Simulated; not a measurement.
With PBEsol (plane waves, PAW), Ce in the fcc (Cu type) structure (Fm-3m) relaxes to a = 4.576 Å. Ce has 12 nearest neighbours from 3.24 Å (cuboctahedral).

Electronic character: metallic (no gap). The magnetic state found is non-magnetic (starting moments vanished).

Its a lies over 2 % below tabulated measurements, which for a 4f metal can also mean another valence state (as α- against γ-cerium).

The PBEsol relaxation kept the symmetry of its start. The workflow began spin-polarised and lost its moments. The volume lies over 15 % below that of the usual cell of this phase: another minimum, or an error of the functional. The 4f shell is in the valence. No Hubbard U is applied. Spin–orbit coupling is left out wherever it is not named.

Potentials: the later of the program's two PAW sets.
